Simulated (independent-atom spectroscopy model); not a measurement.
# Simulated characterisation of Cs₃FeS₃

Density 3.752 g/cm³ (from a DFT-relaxed cell); formula mass 551 g/mol; mass fractions Cs 72.4 %, Fe 10.1 %, S 17.5 %.

**X-ray fluorescence.** Simulated primary fluorescence of a thick homogeneous sample (Sherman equation, xraylib cascade cross sections); no secondary enhancement or detector response. Only a fixed set of main lines is modelled (Kα, Kβ; from Sc Lℓ, Lη, Lα, Lβ1-4,6,15, Lγ1-3; from Gd Mα and Mβ, which are rough), and Siegbahn partners within 80 eV are merged at their weighted mean. Lines under 1 keV or 0.3 % are left out.

Conditions: 8.048 keV photons, incidence 90°, take-off 30° from the surface.

```
energy (keV)  assignment  relative intensity  depth (μm)
       2.307     S Kα1,2                 4.7        0.93
       2.464     S Kβ1,3                0.34         1.1
       3.795       Cs Lℓ                 3.0         2.1
       4.142       Cs Lη                 1.4         2.5
       4.285    Cs Lα1,2               100.0         2.7
       4.620      Cs Lβ1                62.5         3.1
       4.690    Cs Lβ3,4                22.0         3.1
       4.781      Cs Lβ6                 1.0         3.3
       4.935   Cs Lβ2,15                19.5         3.4
       5.281      Cs Lγ1                 6.7         2.1
       5.549    Cs Lγ2,3                 3.0         1.9
       6.400    Fe Kα1,2                86.0         2.3
       7.058    Fe Kβ1,3                13.9         2.7
```

The depth is the 1/e sampling depth of each line in this geometry.

**Electron mean free paths.** Calculated: TPP-2M for λ, Dirac partial waves of free atoms for elastic scattering, and the effective attenuation length L = λ(1 − 0.738 ω), ω being the single-scattering albedo. The TPP-2M gap parameter is set to 0, which shortens the paths if the solid is an insulator. Both formulas are extrapolated above 2 keV.

TPP-2M valence count per formula unit: 29; free-electron plasmon energy 12.8 eV.

```
energy (eV)  inelastic λ (nm)  elastic (nm)  transport (nm)  albedo  attenuation length (nm)
        100             0.569         0.525            1.44   0.283                    0.450
        149             0.693         0.607            1.80   0.278                    0.550
        500              1.52          1.01            4.34   0.259                     1.23
        700              1.94          1.20            6.15   0.240                     1.60
       1200              2.94          1.62            11.6   0.202                     2.50
       6150              11.2          4.43             111   0.091                     10.4
       8000              14.0          5.29             165   0.078                     13.1
      10000              16.9          6.14             231   0.068                     16.0
```

**Electron-excited X-ray lines.** Line intensities are computed for a thin foil, without absorption or detector efficiency. Only a fixed set of main lines is modelled (Kα, Kβ; from Sc Lℓ, Lη, Lα, Lβ1-4,6,15, Lγ1-3; from Gd Mα and Mβ, which are rough), and Siegbahn partners within 80 eV are merged at their weighted mean. Lines under 0.5 % are left out.

Conditions: 300 keV beam, spectrum up to 20 keV.

Peaks as energy (keV) (assignment, relative intensity): 0.615 (Fe Lℓ, 2.8), 0.628 (Fe Lη, 0.74), 0.705 (Fe Lα1,2, 25.9), 0.718 (Fe Lβ1, 7.4), 0.792 (Fe Lβ3,4, 1.5), 2.307 (S Kα1,2, 98.6), 2.464 (S Kβ1,3, 6.1), 3.795 (Cs Lℓ, 3.8), 4.142 (Cs Lη, 1.3), 4.285 (Cs Lα1,2, 100.0), 4.620 (Cs Lβ1, 44.8), 4.690 (Cs Lβ3,4, 17.8), 4.781 (Cs Lβ6, 0.85), 4.935 (Cs Lβ2,15, 15.2), 5.281 (Cs Lγ1, 7.0), 5.549 (Cs Lγ2,3, 4.0), 6.400 (Fe Kα1,2, 37.1), 7.058 (Fe Kβ1,3, 5.0).
